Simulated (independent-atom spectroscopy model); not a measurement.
Calculated for a thin film: kinematic factor at the mean atomic weight, Rutherford cross section in the laboratory frame with L'Ecuyer screening, area = atoms × cross section. Energy loss, isotope splitting and nuclear resonances are left out, resolution is ideal, and atoms about as light as the ion give no peak. Conditions: 1.5 MeV ⁴He ions, scattering angle 170°.

Task: Which composition gives this spectrum?

| energy (keV) | relative intensity |
| --- | --- |
| 320 | 0.46 |
| 1145 | 71.5 |
| 1356 | 100.0 |

In this model the signal per atom, relative to the largest, is 0.00465 for the peak at 320, 0.179 for the peak at 1145, 1.00 for the peak at 1356.

A. GdCo₄B
B. GdCo₁₂B₆
C. GdCo₄B₄
D. GdCoB₄

Result: A. Assignments: 320 B, 1145 Co, 1356 Gd. Intensity over signal per atom gives B 0.46/0.00465 ≈ 100, Co 71.5/0.179 ≈ 400, Gd 100.0/1.00 ≈ 100, in the ratio 1 : 4 : 1.
